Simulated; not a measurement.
Each is relaxed and computed with PBE in a plane-wave PAW code. Which is the only metal?
A. SiC, zinc blende
B. SiO2, Pbca (Si on 8c, O on 8c, O on 8c)
C. TaSi2, P6/mmm (Ta on 1a, Si on 2d)
D. SiGe, Pmma (Si on 2e, Si on 2f, Ge on 2e, Ge on 2f)

C, TaSi2, P6/mmm (Ta on 1a, Si on 2d). TaSi2: metal; SiO2: gap 5.41 eV; SiC: gap 1.37 eV (indirect); SiGe: gap 0.37 eV (indirect). Constructed cells (a structure type filled with these elements, in neither database checked): TaSi2, P6/mmm (Ta on 1a, Si on 2d); SiO2, Pbca (Si on 8c, O on 8c, O on 8c). Typed or built starts, not in the databases checked: SiGe, Pmma (Si on 2e, Si on 2f, Ge on 2e, Ge on 2f). Not the usual ambient phase: SiO2, Pbca (Si on 8c, O on 8c, O on 8c). All cells were relaxed under the symmetry of their starts (and spin orders); stability against distortions was not tested throughout. Rows with no word on spin ran without spin polarisation. Scalar-relativistic: spin–orbit coupling is off unless named, which matters more the heavier the elements.

Potentials: the later of the program's two PAW sets.
